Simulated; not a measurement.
A run. Input:

Input:
```yaml
crystal:
  lattice:
    - [10.8699726618, 0.0, 0.0]
    - [0.0, 3.0728179656, 0.0]
    - [0.0, 0.0, 4.9481655459]
  atoms:
    - { symbol: Nb, position: [0.2960767599, 0.75, 0.7362895843] }
    - { symbol: Nb, position: [0.7039232401, 0.25, 0.2637104157] }
    - { symbol: Nb, position: [0.2039232401, 0.25, 0.2362895843] }
    - { symbol: Nb, position: [0.7960767599, 0.75, 0.7637104157] }
    - { symbol: Nb, position: [0.5451071155, 0.25, 0.7542021631] }
    - { symbol: Nb, position: [0.4548928845, 0.75, 0.2457978369] }
    - { symbol: Nb, position: [0.9548928845, 0.75, 0.2542021631] }
    - { symbol: Nb, position: [0.0451071155, 0.25, 0.7457978369] }
    - { symbol: C, position: [0.3752701292, 0.25, 0.9914607505] }
    - { symbol: C, position: [0.6247298708, 0.75, 0.0085392495] }
    - { symbol: C, position: [0.1247298708, 0.75, 0.4914607505] }
    - { symbol: C, position: [0.8752701292, 0.25, 0.5085392495] }
kpoints:
  mp_grid: { grid: [4, 13, 8] }
basis: { xc_grid: 2 }
hamiltonian:
  xc: pbesol
  pseudopotentials: { paw: { folder: ./paw }, kind: paw }
scf:
  occupations: { method: gaussian, width: 0.05 }
relax:
  f_tol: 0.002
  max_steps: 60
  cell: { stress_tol: 0.015 }
output: { eigenvalues: true }
```

Output (shortened):

```
Pseudopotential: Nb, paw, valence charge 13
Pseudopotential: C, paw, valence charge 4
Functional definition: PBEsol
Crystal: 12 atoms, lattice volume = 165.276 Å³
Basis set: ecut = 420 eV, 3231 PW (Γ), exchange–correlation on 150×48×72 points (8 copies of the dense FFT grid, shifted against one another)
Bands: 72, of which v1, the nominal top of the filled ones, is band 60 counted from 1 (59 counted from 0)
Symmetry: 8 space group operations
Space group: Pnma (ITA 62), of the structure as read, at distance tolerance 5.5e-5 Å
k-points: 105 of 416
SCF 1 converged in 9 iterations: F = -36957.338881 eV  dr2 = 1.03e-8
relax step   1: F+E_penalty+E_count = -36957.33888062 eV  Δ(F+E_penalty+E_count) = +0.000e0 eV  max|allowed force component| = 8.905e-3 eV/Å  Δτ_max = 0.0000 Å  P =  0.000 GPa  Ω = 165.276 Å³  (9 SCF iters, dr2 threshold 1.00e-7 eV, accepted)
Crystal: 12 atoms, lattice volume = 165.195 Å³
SCF 2 converged in 6 iterations: F = -36957.338834 eV  dr2 = 1.42e-9
relax step   2: F+E_penalty+E_count = -36957.33883409 eV  Δ(F+E_penalty+E_count) = +4.653e-5 eV  max|allowed force component| = 1.575e-2 eV/Å  Δτ_max = 0.0014 Å  P = +0.076 GPa  Ω = 165.195 Å³  energy of the carried Pulay correction = +4.208e-5 eV  (6 SCF …
Crystal: 12 atoms, lattice volume = 165.263 Å³
SCF 3 converged in 8 iterations: F = -36957.338921 eV  dr2 = 1.72e-12
relax step   3: F+E_penalty+E_count = -36957.33892132 eV  Δ(F+E_penalty+E_count) = -4.070e-5 eV  max|allowed force component| = 3.597e-3 eV/Å  Δτ_max = 0.0005 Å  P = +0.002 GPa  Ω = 165.263 Å³  energy of the carried Pulay correction = +6.617e-6 eV  (8 SCF iters, accepted)
Crystal: 12 atoms, lattice volume = 165.264 Å³
SCF 4 converged in 5 iterations: F = -36957.338925 eV  dr2 = 8.00e-11
relax step   4: F+E_penalty+E_count = -36957.33892487 eV  Δ(F+E_penalty+E_count) = -3.555e-6 eV  max|allowed force component| = 2.370e-4 eV/Å  Δτ_max = 0.0004 Å  P = +0.000 GPa  Ω = 165.264 Å³  energy of the carried Pulay correction = +6.144e-6 eV  (5 SCF …
Crystal: 12 atoms, lattice volume = 165.264 Å³
SCF 5 converged in 4 iterations: F = -36957.338919 eV  dr2 = 3.66e-12
relax step   5: F+E_penalty+E_count = -36957.33891915 eV  Δ(F+E_penalty+E_count) = +5.725e-6 eV  max|allowed force component| = 2.363e-4 eV/Å  Δτ_max = 0.0000 Å  P = +0.000 GPa  Ω = 165.264 Å³  stress off target by 2.84e-3 GPa  SCF on the basis re-selected at …
SCF converged after 4 iterations
Stability not checked: this state was not tested for a lower state beside it, because too few of the mixer's solves of this state at the end of the SCF gave a …
Free energy (F): -36957.338919 eV
Harris-Foulkes:  -36957.338919 eV  (|F-HF|=7.28e-12)
Internal energy: -36957.334600 eV  (E = F + TS)
E sigma→0 (E₀):  -36957.336760 eV
Entropy (-TS):   -0.004319 eV (-0.360 meV/atom)
Fermi energy:    17.291709 eV
--- Per-component energies (eV) ---
  E_band       = -485.145718
  E_kinetic    = 3333.383340
  E_local      = -5515.427093  (includes V_loc(G=0)·N_el)
  E_nonlocal   = 850.556157
  E_hartree    = 1831.015989
  E_xc         = -1511.009252
  E_vxc        = -1841.160866  (∫ρ·V_xc dr)
  E_paw        = -24590.128599  (= ΣΔE_a)
  E_vpaw       = -974.529589  (= ΣTr[D̂ρ^β])
  E_aug_tail   = 0.000365  (compensation charges beyond the density's cutoff)
  E_ewald      = -11357.319586
  E_core_change = 1.594078  (= ΣΔE_core)
  E_smearing   = -0.004319  (= −TS)
  E_closure    = 0.000000  (closes the sum)
  Σ components = -36957.338919   (vs F -36957.338919, Δ=0.00e0)
--- Forces (eV/Å), atoms counted from 1 ---
  atom   1  Nb    -0.00009564     0.00000000     0.00008513
  atom   2  Nb     0.00009564     0.00000000    -0.00008513
  atom   3  Nb     0.00009564     0.00000000     0.00008513
  atom   4  Nb    -0.00009564     0.00000000    -0.00008513
  atom   5  Nb     0.00011071     0.00000000    -0.00011326
  atom   6  Nb    -0.00011071     0.00000000     0.00011326
  atom   7  Nb    -0.00011071     0.00000000    -0.00011326
  atom   8  Nb     0.00011071     0.00000000     0.00011326
  atom   9  C      0.00001568     0.00000000    -0.00023626
  atom  10  C     -0.00001568     0.00000000     0.00023626
  atom  11  C     -0.00001568     0.00000000    -0.00023626
  atom  12  C      0.00001568     0.00000000     0.00023626
  max |Σ_I F_I| component: 0.00e0 eV/Å
--- Stress (GPa, compression-positive) ---
       -0.002838       0.000000       0.000000
        0.000000       0.001777       0.000000
        0.000000       0.000000       0.001318
  P = ⅓ Tr σ = 0.0001 GPa (0.001 kbar)
--- Band table (eV; the first three rows and the last of 105) ---
  k-point 0: bands = ["-37.3458", "-37.3165", "-37.2373", "-37.2140", "-37.1777", "-37.1669", "-37.1059", "-37.1019", "-13.9791", "-13.8840", "-13.8114", "-13.6433", "-13.6150", "-13.5059", "-13.5008", "-13.4229", "-13.3225", "-13.2645", "-13.2475", …
  k-point 1: bands = ["-37.3405", "-37.3124", "-37.2361", "-37.2182", "-37.1792", "-37.1649", "-37.1091", "-37.1060", "-13.9442", "-13.8918", "-13.8034", "-13.6738", "-13.6587", "-13.4818", "-13.4453", "-13.4025", "-13.3135", "-13.2807", "-13.2509", …
  k-point 2: bands = ["-37.3254", "-37.3010", "-37.2361", "-37.2303", "-37.1796", "-37.1595", "-37.1183", "-37.1171", "-13.9118", "-13.8421", "-13.7845", "-13.7359", "-13.6914", "-13.4723", "-13.3896", "-13.3441", "-13.2952", "-13.2881", "-13.2815", …
  k-point 104: bands = ["-37.2156", "-37.2156", "-37.2133", "-37.2133", "-37.1058", "-37.1058", "-37.1056", "-37.1056", "-13.8844", "-13.8844", "-13.8815", "-13.8815", "-13.8100", "-13.8100", "-13.8039", "-13.8039", "-13.3755", "-13.3755", "-13.3702", …
--- Relaxed structure (4 steps of the walk, 3 accepted, 1 SCFs on fresh bases) ---
  F+E_penalty+E_count = -36957.33891915 eV   max|allowed force component| = 2.363e-4 eV/Å   (the final SCF, on the basis selected at the relaxed cell)
  cell:  # Å, volume = 165.2641 Å³
    - [10.868022298973626, 0.0, 0.0]
    - [0.0, 3.0733104858653193, 0.0]
    - [0.0, 0.0, 4.947908771320443]
  atoms:
    - { symbol: Nb, position: [0.2960935001739134, 0.7500000000000001, 0.7361897708810334] }
    - { symbol: Nb, position: [0.7039064998260866, 0.25, 0.2638102291189665] }
    - { symbol: Nb, position: [0.2039064998260866, 0.25, 0.23618977088103343] }
    - { symbol: Nb, position: [0.7960935001739133, 0.7500000000000001, 0.7638102291189666] }
    - { symbol: Nb, position: [0.5451227145985634, 0.25, 0.7541529430415851] }
    - { symbol: Nb, position: [0.45487728540143657, 0.7500000000000001, 0.24584705695841497] }
    - { symbol: Nb, position: [0.9548772854014365, 0.7500000000000001, 0.25415294304158503] }
    - { symbol: Nb, position: [0.04512271459856346, 0.25, 0.7458470569584149] }
    - { symbol: C, position: [0.37522449855372236, 0.25, 0.9915304923411414] }
    - { symbol: C, position: [0.6247755014462777, 0.7500000000000001, 0.00846950765885851] }
    - { symbol: C, position: [0.12477550144627772, 0.7500000000000001, 0.4915304923411415] }
    - { symbol: C, position: [0.8752244985537223, 0.25, 0.5084695076588585] }
```

Cost: around 4 core-minutes (rough) on shared cores.

The workflow started from a Materials Project entry (that database holds measured and hypothetical structures alike); the Crystallography Open Database copy checked does not list it. Its standing as an ambient phase is unchecked. The PBEsol relaxation kept the symmetry of its start; its stability against distortions is not shown here. No spin polarisation was allowed. Spin–orbit coupling is left out wherever it is not named.

Potentials: the earlier of the program's two PAW sets. The files were generated under PBE; for other functionals the program regenerates the frozen cores, and for LDA and PBEsol the local potential too.

The program is a plane-wave DFT code.
